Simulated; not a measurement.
YOF:
Space group R-3m, hexagonal axes (No. 166); a = b = 3.7377 Å, c = 18.5732 Å, α = β = 90.00°, γ = 120.00°

| atom | site | symmetry | x | y | z |
|---|---|---|---|---|---|
| Y | 6c | 3m | 0.0000 | 0.0000 | 0.2582 |
| O | 6c | 3m | 0.0000 | 0.0000 | 0.3788 |
| F | 6c | 3m | 0.0000 | 0.0000 | 0.1304 |
(The calculation used a cell of 6 atoms; values per cell refer to that cell.)

Relaxed at zero pressure with DFT-LDA with PAW potentials.

Q: The volume is lowered by 9 % and shape and atoms relax at that volume. What pressure results, and how do the axes share the change?

A: 18.7 GPa; a -2.9 %, b -2.9 %, c -3.4 %; the energy rises by 60 meV/atom.

Q: The gap sampled on the k-mesh is 4.96 eV before. And after?

A: 5.10 eV.

Q: Give the new structure.

A: 
Space group R-3m, hexagonal axes (No. 166); a = 3.629 Å, b = 3.629 Å, c = 17.934 Å, α = 90.00°, β = 90.00°, γ = 120.00°

```tsv
atom	site	symmetry	x	y	z
Y	6c	3m	0.0000	0.0000	0.2573
O	6c	3m	0.0000	0.0000	0.3795
F	6c	3m	0.0000	0.0000	0.1306
```

The phase is kept; no other phase was compared at this pressure.

The workflow started from a Materials Project entry (that database holds measured and hypothetical structures alike); the Crystallography Open Database files this formula in space group No. 166, but the cells were not matched. Whether it is the stable phase at ambient conditions was not checked. Symmetry was held in the LDA relaxation; its stability against distortions is not shown here. No spin polarisation was allowed. Scalar-relativistic: spin–orbit coupling is off unless named, which matters more the heavier the elements.

Potentials: the earlier of the program's two PAW sets. The files were generated under PBE; for other functionals the program regenerates the frozen cores, and for LDA and PBEsol the local potential too.
